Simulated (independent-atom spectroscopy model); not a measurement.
Ion backscattering of Fe₂CoSe₄

Material: Fe₂CoSe₄, density 7.036 g/cm³ (from a DFT-relaxed cell). Calculated for a thin film: kinematic factor at the mean atomic weight, Rutherford cross section in the laboratory frame with L'Ecuyer screening, area = atoms × cross section. Energy loss, isotope splitting and nuclear resonances are left out, resolution is ideal, and atoms about as light as the ion give no peak.

Input settings:

```yaml
task: "rbs"
elements: ["Fe", "Co", "Se"]
counts: [2, 1, 4]
density: 7.036   # g/cm^3
ion: "H"
ion_energy: 0.2   # MeV
scattering_angle: 160   # deg
```

Conditions: 0.2 MeV ¹H ions, scattering angle 160°.

```tsv
energy (keV)	assignment	relative intensity	kinematic factor	cross section (b/sr)
186.5	Fe	29.5	0.9324	22.8
187.2	Co	15.9	0.9358	24.6
190.3	Se	100.0	0.9517	38.7
```
